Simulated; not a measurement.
Starting cell, TiAl (CsCl type):

```
TiAl
1.0
    6.24901     0.00000     0.00000
    0.00000     3.12450     0.00000
    0.00000     0.00000     3.12450
Ti Al
2 2
Direct
  0.00000   0.00000   0.00000
  0.50000   0.00000   0.00000
  0.25000   0.50000   0.50000
  0.75000   0.50000   0.50000
```

The atoms are displaced by Q × the pattern below (from a DFPT mode at X = (0.5, 0.0, 0.0), largest move 1; Q in Å), at fixed cell. It is one choice among 2 degenerate patterns. (q is in reciprocal vectors of the primitive cell; the cell shown is doubled to hold the pattern.)

| atom | x | y | z |
|---|---|---|---|
| Al3 | 0.000 | 0.000 | 1.000 |
| Al4 | 0.000 | 0.000 | -1.000 |

Atoms not listed stay in place.

All values below come from LDA (plane waves to 420 eV, PAW, scalar-relativistic). k mesh 8×15×15 (Γ-centred), Fermi-Dirac smearing 0.05 eV. E stands for the smeared free energy. Compression counts positive. With partly filled bands, energies and forces of such displacements shift with the k mesh and the smearing. This structure of TiAl comes from the Materials Project and wasn't matched to a measured cell, so whether it has been observed is unchecked; the measured ambient cells at hand have space group No. 123. TiAl is run without spin polarisation. TiAl was relaxed with its symmetry unable to fall, and this cubic structure is a saddle: DFPT gives imaginary modes (124i cm⁻¹) at M = (0.5, 0.5, 0.0), so a single well along the pattern here doesn't make it stable. The zero of ΔE is the undisplaced structure.

| Q (Å) | ΔE (meV/cell) | −dE/dQ from forces (eV/Å) | P (GPa) |
|---|---|---|---|
| -0.100 | 71 | 1.424 | 0.5 |
| -0.083 | 50 | 1.188 | 0.3 |
| -0.067 | 32 | 0.952 | 0.2 |
| -0.050 | 18 | 0.714 | 0.1 |
| -0.033 | 8 | 0.476 | 0.1 |
| -0.017 | 2 | 0.238 | 0.0 |
| 0.000 | 0 | 0.000 | 0.0 |
| 0.017 | 2 | -0.238 | 0.0 |
| 0.033 | 8 | -0.476 | 0.1 |
| 0.050 | 18 | -0.714 | 0.1 |
| 0.067 | 32 | -0.952 | 0.2 |
| 0.083 | 50 | -1.188 | 0.3 |
| 0.100 | 71 | -1.424 | 0.5 |

Key numbers:

```
Property                                                                                                              Value
-----------------------------------------------------------  --------------------------------------------------------------
Energy at Q = 0.100 Å                                                                                           71 meV/cell
Space group of the distorted cell                                                         Pmma (No. 51), lowered from Pm-3m
Symmetry of the curve                                                                         even: the same for both signs
Shape of the curve                                           a single well with its minimum at or next to zero displacement
Harmonic wavenumber from the curvature (finite differences)                                                        268 cm⁻¹
Wavenumber by perturbation theory (DFPT, on another k mesh)                                                        268 cm⁻¹
```

(A displaced cell: forces are minus the slopes of the energy, force constants its curvatures, and phonons follow from these.)
